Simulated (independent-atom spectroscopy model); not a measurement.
## X-ray reflectivity of MoS₂ / LiNbO₃ / TiSi₂ / GaN

Model calculation of the specular X-ray reflectivity by Parratt recursion with Névot-Croce roughness and Henke factors; no beam divergence or background; θ is the grazing angle of incidence, not 2θ. Photon energy 8047.8 eV; layers from the top.

| layer | density (g/cm³) | thickness (nm) | roughness of its top (nm) |
| --- | --- | --- | --- |
| MoS₂ | 4.93 | 4.92 | 0.73 |
| LiNbO₃ | 4.58 | 1.62 | 0.54 |
| TiSi₂ | 3.7 | 9.6 | 0.26 |
| GaN | 6.15 | substrate | 0.63 |

(θ (°), log₁₀ R): (0.100, -0.02), (0.150, -0.03), (0.200, -0.04), (0.250, -0.07), (0.300, -0.22), (0.350, -0.59), (0.400, -0.90), (0.450, -1.48), (0.500, -2.15), (0.550, -2.04), (0.600, -2.02), (0.650, -2.28), (0.700, -2.90), (0.750, -3.65), (0.800, -3.12), (0.850, -2.98), (0.900, -3.16), (0.950, -3.64), (1.000, -4.01), (1.050, -3.68), (1.100, -3.54), (1.150, -3.66), (1.200, -4.05), (1.250, -4.81), (1.300, -4.80), (1.350, -4.44), (1.400, -4.45), (1.450, -4.78), (1.500, -5.46), (1.550, -5.24), (1.600, -4.85), (1.650, -4.77), (1.700, -4.93), (1.750, -5.32), (1.800, -5.97), (1.850, -6.14), (1.900, -5.91), (1.950, -6.01), (2.000, -6.48), (2.050, -6.87), (2.100, -6.31), (2.150, -6.07), (2.200, -6.07), (2.250, -6.25), (2.300, -6.51), (2.350, -6.58), (2.400, -6.47), (2.450, -6.42), (2.500, -6.48), (2.550, -6.65), (2.600, -6.88), (2.650, -7.15), (2.700, -7.38), (2.750, -7.51), (2.800, -7.46), (2.850, -7.33), (2.900, -7.21), (2.950, -7.17), (3.000, -7.19), (3.050, -7.28)

The reflectivity stays below one half from 0.35° on. Away from its ends the grid shows 9 minima deeper than 0.02 in log₁₀ R, and log₁₀ R is -7.3 at 3.05°.
